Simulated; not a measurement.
MgO (rock salt, space group No. 225) at seven volumes, the unnamed program at the PBEsol level (PAW), scaled uniformly. One row is withheld.

| V (Å³/atom) | P (GPa) | gap on the k-mesh (eV) |
|---|---|---|
| 8.518 | 18.02 | 5.58 |
| 8.799 | 11.06 | 5.24 |
| 9.079 | 5.10 | 4.92 |
| 9.360 | -0.01 | 4.62 |
| 9.641 | ? | ? |
| 9.922 | -8.14 | 4.08 |
| 10.203 | -11.37 | 3.84 |

**Question.** Fit the shown pressures and predict the withheld one.

**Answer.** Third-order Birch–Murnaghan: P = (3/2)B₀(x^(7/2) − x^(5/2))[1 + (3/4)(B′ − 4)(x − 1)] with x = (V₀/V)^(2/3). Least squares on the six rows gives V₀ = 9.360 Å³/atom, B₀ = 157.4 GPa, B′ = 4.13. At V = 9.641, x = 0.9805 and P = -4.38 GPa. The run itself gave -4.38 GPa.

**Question.** Do the same for the gap.

**Answer.** A parabola in y = ln(V/V₀) gives E_g = 4.62 + (-9.6)y + (6)y² eV; at y = 0.0296 that is 4.34 eV. The run gave 4.34 eV.

Space group Fm-3m (rock salt). The cell was relaxed with PBEsol under the symmetry of its start. The volume moved by -16 % from the start of the relaxation.

Potentials: the earlier of the program's two PAW sets. The files were generated under PBE; for other functionals the program regenerates the frozen cores, and for LDA and PBEsol the local potential too.
